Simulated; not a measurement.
Data:

PI2:
```xyz
6
Lattice="-1.4524 -1.0125 -7.6730 -2.1613 -7.2052 0.0000 -5.1809 0.0000 0.0000" Properties=species:S:1:pos:R:3 pbc="T T T"
P     -5.3105    -7.0963    -0.9730
P     -3.4842    -1.1214    -6.7000
I     -4.0812    -5.0487    -1.6835
I     -4.7134    -3.1690    -5.9895
I     -1.8785    -1.6957    -2.1321
I     -6.9161    -6.5221    -5.5409
```

This is the PBE-relaxed structure. Tensor components refer to the Cartesian frame of this cell.

Question: All from plane-wave PAW PBE, unless another level is named. Give the smallest direct gap on the standard path.

Answer: 2.07 eV.

Question: And the conduction-band minimum?

Answer: off the standard path, at k = (0.349, -0.068, -0.198) in fractions of the reciprocal vectors.

Question: What about the valence-band maximum?

Answer: at R (k = 0.500, 0.500, 0.500 in fractions of the reciprocal vectors).

Space group P-1. The workflow started from an entry of the Crystallography Open Database (COD, 120 K). Whether it is the stable phase at ambient conditions was not checked. The PBE relaxation kept the symmetry of its start; whether a distortion lowers the energy is not shown. The volume moved by 32 % from the start of the relaxation. A crystal of weakly bound molecules computed without a dispersion correction: the cell and the soft elastic constants depend strongly on that. Spin–orbit coupling is left out wherever it is not named.

Potentials: the later of the program's two PAW sets.
